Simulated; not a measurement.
# Two states of NiCl2

```
CELL_PARAMETERS angstrom
5.74809 0.00000 0.00000
0.00000 5.74809 0.00000
0.00000 0.00000 3.77851
ATOMIC_POSITIONS crystal
Ni 0.00000 0.00000 0.00000
Ni 0.50000 0.50000 0.50000
Cl 0.30400 0.30400 0.00000
Cl 0.69600 0.69600 0.00000
Cl 0.80400 0.19600 0.50000
Cl 0.19600 0.80400 0.50000
```

The numbers come from plane-wave PAW DFT: r2SCAN, 500 eV, 4×4×6 Γ-centred k points, fermi-dirac occupations (width 0.1 eV). Nothing was relaxed.

State A: Ni1 up, Ni2 up (collinear spin). State B: Ni1 up, Ni2 down (collinear spin).

Task: Which state is lower, and how do they differ?

Result: State B is lower by 18.8 meV an atom at zero smearing.

```json
{"state": "A", "free energy (meV/atom)": "18.8", "largest moment in a small sphere (μB)": "1.67", "net moment (μB/cell)": "4.00", "gap on mesh (eV)": "1.48", "pressure (GPa)": "-4.7", "largest force (eV/Å)": "0.11"}
{"state": "B", "free energy (meV/atom)": "0.0", "largest moment in a small sphere (μB)": "1.61", "net moment (μB/cell)": "0.00", "gap on mesh (eV)": "1.93", "pressure (GPa)": "-5.1", "largest force (eV/Å)": "0.11"}
```

Origin: a known structure type with other elements, at an estimated volume, so it need not be a known compound. Caveats: gaps of Fe, Co and Ni magnets come out low on these datasets.

Time and hardware: of two timed runs behind this (inputs of 6 atoms), the shorter needed 75 s of wall time and the longer 94 s, on one thread (processor not recorded). The program was a development build.
